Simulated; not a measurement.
With PBEsol in a plane-wave PAW code, CdTe in the wurtzite structure (P6_3mc) relaxes to a = 4.583 Å, c = 7.515 Å. Cd has 4 nearest neighbours from 2.81 Å (tetrahedral); Te has 4 nearest neighbours from 2.81 Å (tetrahedral). Against the elements it lies at -0.38 eV/atom, with no fitted shifts.

The Kohn–Sham gap is 0.69 eV (direct). The valence maximum lies at Γ and the conduction minimum at Γ. HSE06 on the same cell gives 1.66 eV. Gap from PBEsol with spin–orbit coupling: 0.41 eV. The electron mass is 0.056, 0.060, 0.060 mₑ (principal values).

The bulk modulus is 41.1 GPa. The relaxed-ion elastic constants in GPa are C11 = 60.4, C12 = 34.1, C13 = 27.7, C33 = 70.3, C44 = 11.5. The elastic constants imply a Debye temperature near 158 K.

The workflow started from a Materials Project entry (that database holds measured and hypothetical structures alike); the Crystallography Open Database copy checked does not list it. It is not the phase usual at ambient conditions (space group No. 216). The PBEsol relaxation kept the symmetry of its start; whether a distortion lowers the energy is not shown. The references are the lowest solids computed at this level, not always the standard phases. Scalar-relativistic: spin–orbit coupling is off unless named, which matters more the heavier the elements.

Potentials: the earlier of the program's two PAW sets. The files were generated under PBE; for other functionals the program regenerates the frozen cores, and for LDA and PBEsol the local potential too.
